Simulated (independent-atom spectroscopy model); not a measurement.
## X-ray reflectivity of CuO / ZrN / Si

Calculated: specular X-ray reflectivity by Parratt recursion with Névot-Croce roughness and Henke factors; no beam divergence or background; θ is the grazing angle of incidence, not 2θ. Photon energy 6930.3 eV; layers from the top.

```csv
layer,density (g/cm³),thickness (nm),roughness of its top (nm)
CuO,5.52,20.3,0.85
ZrN,6.81,22.6,0.94
Si,2.33,substrate,0.34
```

(θ (°), log₁₀ R): (0.080, 0.00), (0.110, -0.01), (0.140, -0.01), (0.170, -0.01), (0.200, -0.01), (0.230, -0.02), (0.260, -0.02), (0.290, -0.03), (0.320, -0.03), (0.350, -0.05), (0.380, -0.12), (0.410, -2.06), (0.440, -0.61), (0.470, -1.32), (0.500, -1.06), (0.530, -2.30), (0.560, -1.60), (0.590, -1.58), (0.620, -2.49), (0.650, -1.77), (0.680, -1.77), (0.710, -2.77), (0.740, -2.55), (0.770, -2.17), (0.800, -2.75), (0.830, -3.00), (0.860, -2.30), (0.890, -2.42), (0.920, -3.49), (0.950, -3.15), (0.980, -2.74), (1.010, -3.19), (1.040, -4.10), (1.070, -2.91), (1.100, -2.85), (1.130, -3.46), (1.160, -4.22), (1.190, -3.27), (1.220, -3.35), (1.250, -4.49), (1.280, -3.70), (1.310, -3.29), (1.340, -3.51), (1.370, -4.63), (1.400, -3.97), (1.430, -3.64), (1.460, -3.97), (1.490, -4.65), (1.520, -3.90), (1.550, -3.76)

The reflectivity stays below one half from 0.41° on. Away from its ends the grid shows 12 minima deeper than 0.02 in log₁₀ R, and log₁₀ R is -3.8 at 1.55°. Above the critical angle this step would barely resolve the fastest fringes.
